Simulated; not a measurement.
Input and command of a calculation (plane waves; scalar-relativistic PAW potentials unless the input names others):

```yaml
crystal:
  lattice:
    - [3.199743521, 0.0, 0.0]
    - [-1.5998717605, 2.7710591747, 0.0]
    - [0.0, 0.0, 5.3056159549]
  atoms:
    - { symbol: B, position: [0.6666666667, 0.3333333333, 0.5003791149] }
    - { symbol: B, position: [0.3333333333, 0.6666666667, 0.0003791149] }
    - { symbol: P, position: [0.6666666667, 0.3333333333, 0.8746208851] }
    - { symbol: P, position: [0.3333333333, 0.6666666667, 0.3746208851] }
basis:
  ecutwfc: 420
kpoints:
  mp_grid: { grid: [12, 12, 6] }
hamiltonian:
  xc: pbe
  pseudopotentials: { kind: paw_fr }
  dispersion: d3bj
scf:
  occupations: { method: fixed }
output:
  forces: true
  eigenvalues: true
  stress: true
relax:
  adjacent_minimum: "off"
  f_tol: 0.001
  max_steps: 60
  cell: { stress_tol: 0.02, p_target: 5.0 }
accuracy: low
magnetization:
  noncollinear: true
  spin_orbit: true
```

```bash
dft run input.yaml --threads 1 --pin off --max-ram 3072MiB --backend cpu --events-out ev --progress --plain --runs-dir out
```

Abridged log:
```
Basis set: ecut = 420 eV, 917 PW (Γ), exchange–correlation on 48×48×72 points (8 copies of the dense FFT grid, shifted against one another)
Bands: 24, of which v1, the nominal top of the filled ones, is band 16 counted from 1 (15 counted from 0)
Symmetry: 12 space group operations + 12 with time reversal
k-points: 76 of 864 (time reversal used)
SCF iter   1: F=—  HF=-1827.545889 eV  |F-HF|=—  |Δ(HF+E_count)|=         —  Δρ=9.08e-2  dr2=4.27e0  dr2_m=0.00e0 (ungated) ethr=3.10e-3  |M|=0.00e0 ∫|m|=0.00e0 μB  |m|>n=0.0e0 m-floor=0.0e0 τ_xc=0.0e0  β_m=0.30  ⟨swp⟩=5.1  Hψ=9807  notcnv=0  defer=282
SCF iter   2: F=—  HF=-1826.421410 eV  |F-HF|=—  |Δ(HF+E_count)|=    1.12e0  Δρ=4.75e-2  dr2=9.41e-1  dr2_m=0.00e0 (ungated) ethr=3.10e-3  |M|=0.00e0 ∫|m|=0.00e0 μB  |m|>n=0.0e0 m-floor=0.0e0 τ_xc=0.0e0  β_m=0.42  ⟨swp⟩=2.8  Hψ=4064  notcnv=0  defer=282
SCF iter   3: F=—  HF=-1826.150817 eV  |F-HF|=—  |Δ(HF+E_count)|=   2.71e-1  Δρ=1.45e-2  dr2=6.23e-2  dr2_m=0.00e0 (ungated) ethr=3.10e-3  |M|=0.00e0 ∫|m|=0.00e0 μB  |m|>n=0.0e0 m-floor=0.0e0 τ_xc=0.0e0  β_m=0.53  ⟨swp⟩=2.5  Hψ=2974  notcnv=0  defer=280
SCF iter   4: F=—  HF=-1826.140844 eV  |F-HF|=—  |Δ(HF+E_count)|=   9.97e-3  Δρ=1.94e-3  dr2=9.97e-4  dr2_m=0.00e0 (ungated) ethr=3.90e-4  |M|=0.00e0 ∫|m|=0.00e0 μB  |m|>n=0.0e0 m-floor=0.0e0 τ_xc=0.0e0  β_m=0.70  ⟨swp⟩=3.1  Hψ=3115  notcnv=0  defer=296
SCF iter   5: F=—  HF=-1826.140856 eV  |F-HF|=—  |Δ(HF+E_count)|=   1.21e-5  Δρ=1.26e-4  dr2=7.83e-6  dr2_m=0.00e0 (ungated) ethr=6.23e-6  |M|=0.00e0 ∫|m|=0.00e0 μB  |m|>n=0.0e0 m-floor=0.0e0 τ_xc=0.0e0  β_m=0.73  ⟨swp⟩=2.9  Hψ=2904  notcnv=0  defer=299
SCF iter   6: F=—  HF=-1826.140856 eV  |F-HF|=—  |Δ(HF+E_count)|=   2.17e-8  Δρ=2.46e-5  dr2=1.36e-7  dr2_m=0.00e0 (ungated) ethr=4.89e-8  |M|=0.00e0 ∫|m|=0.00e0 μB  |m|>n=0.0e0 m-floor=0.0e0 τ_xc=0.0e0  β_m=0.80  ⟨swp⟩=2.1  Hψ=2836  notcnv=0  defer=296
SCF iter   7: F=-1826.140856 eV  HF=-1826.140856 eV  |F-HF|=5.75e-9  |Δ(HF+E_count)|=   1.92e-7  Δρ=4.25e-6  dr2=5.66e-9  dr2_m=0.00e0 (ungated) ethr=6.25e-10  |M|=0.00e0 ∫|m|=0.00e0 μB  |m|>n=0.0e0 m-floor=0.0e0 τ_xc=0.0e0  ⟨swp⟩=12.6  Hψ=11680  notcnv=0
SCF 1 converged in 7 iterations: F = -1826.140856 eV  dr2 = 5.66e-9
relax step   1: F+E_penalty+E_count = -1826.14085593 eV  Δ(F+E_penalty+E_count) = +0.000e0 eV  max|allowed force component| = 1.376e-3 eV/Å  Δτ_max = 0.0000 Å  P = -4.395 GPa  Ω = 47.043 Å³  (7 SCF iters, dr2 threshold 1.00e-7 eV, accepted)
Crystal: 4 atoms, lattice volume = 45.529 Å³
Basis set: ecut = 420 eV, 881 PW (Γ), exchange–correlation on 48×48×72 points (8 copies of the dense FFT grid, shifted against one another)
Projection manifold: j_resolved (fully-relativistic pseudo-atomic orbitals)
Initial density: handed on by an earlier stage of this run
Initial wavefunctions: those handed on with the density
SCF iter   1: F=—  HF=-1826.165337 eV  |F-HF|=—  |Δ(HF+E_count)|=         —  Δρ=5.76e-3  dr2=1.97e-2  dr2_m=0.00e0 (ungated) ethr=1.21e-4  |M|=0.00e0 ∫|m|=0.00e0 μB  |m|>n=0.0e0 m-floor=0.0e0 τ_xc=0.0e0  β_m=0.30  ⟨swp⟩=1.8  Hψ=8389  notcnv=0  defer=292
   ...
SCF iter   1: F=—  HF=-1826.139349 eV  |F-HF|=—  |Δ(HF+E_count)|=         —  Δρ=4.76e-5  dr2=1.31e-6  dr2_m=0.00e0 (ungated) ethr=7.97e-9  |M|=0.00e0 ∫|m|=0.00e0 μB  |m|>n=0.0e0 m-floor=0.0e0 τ_xc=0.0e0  β_m=0.30  ⟨swp⟩=1.0  Hψ=6692  notcnv=0
SCF iter   2: F=—  HF=-1826.139348 eV  |F-HF|=—  |Δ(HF+E_count)|=   3.54e-7  Δρ=2.20e-5  dr2=2.75e-7  dr2_m=0.00e0 (ungated) ethr=7.97e-9  |M|=0.00e0 ∫|m|=0.00e0 μB  |m|>n=0.0e0 m-floor=0.0e0 τ_xc=0.0e0  β_m=0.42  ⟨swp⟩=2.1  Hψ=2565  notcnv=0
SCF iter   3: F=—  HF=-1826.139348 eV  |F-HF|=—  |Δ(HF+E_count)|=   8.14e-8  Δρ=4.61e-6  dr2=1.01e-8  dr2_m=0.00e0 (ungated) ethr=1.72e-9  |M|=0.00e0 ∫|m|=0.00e0 μB  |m|>n=0.0e0 m-floor=0.0e0 τ_xc=0.0e0  β_m=0.57  ⟨swp⟩=2.9  Hψ=2825  notcnv=0
SCF iter   4: F=-1826.139348 eV  HF=-1826.139348 eV  |F-HF|=1.86e-11  |Δ(HF+E_count)|=   1.01e-9  Δρ=7.99e-7  dr2=2.15e-10  dr2_m=0.00e0 (ungated) ethr=3.96e-11  |M|=0.00e0 ∫|m|=0.00e0 μB  |m|>n=0.0e0 m-floor=0.0e0 τ_xc=0.0e0  ⟨swp⟩=6.6  Hψ=8955  notcnv=0
SCF 8 converged in 4 iterations: F = -1826.139348 eV  dr2 = 2.15e-10
relax step   8: F+E_penalty+E_count = -1826.13934811 eV  Δ(F+E_penalty+E_count) = +3.479e-4 eV  max|allowed force component| = 1.065e-5 eV/Å  Δτ_max = 0.0000 Å  P = +4.999 GPa  Ω = 44.530 Å³  energy of the carried Pulay correction = +1.042e-5 eV  (4 SCF iters, dr2 threshold 6.34e-9 eV, accepted)
Projection manifold: j_resolved (fully-relativistic pseudo-atomic orbitals)
SCF iter   1: F=—  HF=-1826.139336 eV  |F-HF|=—  |Δ(HF+E_count)|=         —  Δρ=1.22e-6  dr2=1.95e-10  dr2_m=0.00e0 (ungated) ethr=2.07e-7  |M|=0.00e0 ∫|m|=0.00e0 μB  |m|>n=0.0e0 m-floor=0.0e0 τ_xc=0.0e0  β_m=0.30  ⟨swp⟩=3.3  Hψ=14684  notcnv=0  defer=301
SCF iter   2: F=—  HF=-1826.139336 eV  |F-HF|=—  |Δ(HF+E_count)|=   1.26e-7  Δρ=7.87e-7  dr2=1.18e-10  dr2_m=0.00e0 (ungated) ethr=1.22e-12  |M|=0.00e0 ∫|m|=0.00e0 μB  |m|>n=0.0e0 m-floor=0.0e0 τ_xc=0.0e0  β_m=0.58  ⟨swp⟩=3.7  Hψ=4321  notcnv=0  defer=292
SCF iter   3: F=—  HF=-1826.139336 eV  |F-HF|=—  |Δ(HF+E_count)|=  1.51e-10  Δρ=3.09e-7  dr2=1.94e-11  dr2_m=0.00e0 (ungated) ethr=1.00e-12  |M|=0.00e0 ∫|m|=0.00e0 μB  |m|>n=0.0e0 m-floor=0.0e0 τ_xc=0.0e0  β_m=0.59  ⟨swp⟩=2.6  Hψ=2718  notcnv=0  defer=292
SCF iter   4: F=-1826.139336 eV  HF=-1826.139336 eV  |F-HF|=1.14e-12  |Δ(HF+E_count)|=  2.34e-11  Δρ=1.18e-7  dr2=2.49e-12  dr2_m=0.00e0 (ungated) ethr=1.00e-12  |M|=0.00e0 ∫|m|=0.00e0 μB  |m|>n=0.0e0 m-floor=0.0e0 τ_xc=0.0e0  ⟨swp⟩=12.6  Hψ=11405  notcnv=0
SCF 9 converged in 4 iterations: F = -1826.139336 eV  dr2 = 2.49e-12
SCF converged after 4 iterations
Magnetization: |M| = 0.0000 μB, M = (+0.0000, +0.0000, +0.0000) μB
Absolute magnetization: 0.0000 μB (∫|m|)
  site 0: m = (+0.0000, +0.0000, +0.0000) μB, |m| = 0.0000 μB  (R = 0.80 Å)
  site 1: m = (+0.0000, +0.0000, +0.0000) μB, |m| = 0.0000 μB  (R = 0.80 Å)
  site 2: m = (+0.0000, +0.0000, +0.0000) μB, |m| = 0.0000 μB  (R = 0.80 Å)
  site 3: m = (+0.0000, +0.0000, +0.0000) μB, |m| = 0.0000 μB  (R = 0.80 Å)
Free energy (F): -1826.139336 eV
Harris-Foulkes:  -1826.139336 eV  (|F-HF|=1.14e-12)
Internal energy: -1826.139336 eV  (E = F + TS)
E sigma→0 (E₀):  -1826.139336 eV
Fermi energy:    10.284204 eV
  E_disp       = -1.355526  (pairwise vdW)
--- Forces (eV/Å), atoms counted from 1 ---
  atom   1  B      0.00000000     0.00000000    -0.00001142
  atom   2  B      0.00000000     0.00000000    -0.00001142
  atom   3  P      0.00000000     0.00000000     0.00001140
  atom   4  P      0.00000000     0.00000000     0.00001140
--- Stress (GPa, compression-positive) ---
        4.999103       0.000000       0.000000
        0.000000       4.999103       0.000000
        0.000000       0.000000       4.999199
  P = ⅓ Tr σ = 4.9991 GPa (49.991 kbar)
--- Relaxed structure (7 steps of the walk, 7 accepted, 2 SCFs on fresh bases) ---
  F+E_penalty+E_count = -1826.13933581 eV   max|allowed force component| = 1.141e-5 eV/Å   (the final SCF, on the basis selected at the relaxed cell)
  cell:  # Å, volume = 44.5300 Å³
    - [3.14087691, 0.0, 0.0]
    - [-1.57043845, 2.72007920, 0.0]
    - [0.0, 0.0, 5.21219000]
  atoms:
    - { symbol: B, position: [0.66666666, 0.33333333, 0.50057319] }
    - { symbol: B, position: [0.33333333, 0.66666666, 0.00057319] }
    - { symbol: P, position: [0.66666666, 0.33333333, 0.87442680] }
    - { symbol: P, position: [0.33333333, 0.66666666, 0.37442680] }
```

Apart from outputs and empty bands, the input differs from a reference run on usual settings in accuracy: not typed → "low"; hamiltonian.pseudopotentials: not typed → {"kind": "paw_fr"}; magnetization: not typed → {"noncollinear": true, "spin_orbit": true}; hamiltonian.dispersion: not typed → "d3bj". The reference, at the same start, ended its own course with a relaxed volume of 11.42 Å³/atom, pressure 5.00 GPa, largest force 0.000 eV/Å, gap on the mesh 0.94 eV. This run converged in 40 SCF iterations over all its steps (reference: 34) with a total energy on another zero (with these potentials totals step by a constant when spin–orbit coupling is switched, so their difference is no spin–orbit energy), a relaxed volume of 11.13 Å³/atom, pressure 5.00 GPa, largest force 0.000 eV/Å, gap on the mesh 0.80 eV. Its accuracy level is looser than usual. The Hamiltonian differs as well, so the change in the result can't be put down to that alone.

Time: 64 s on 1 thread of AMD EPYC 9R45 96-Core Processor (Zen 5), on a shared host, peak memory 0.53 GiB.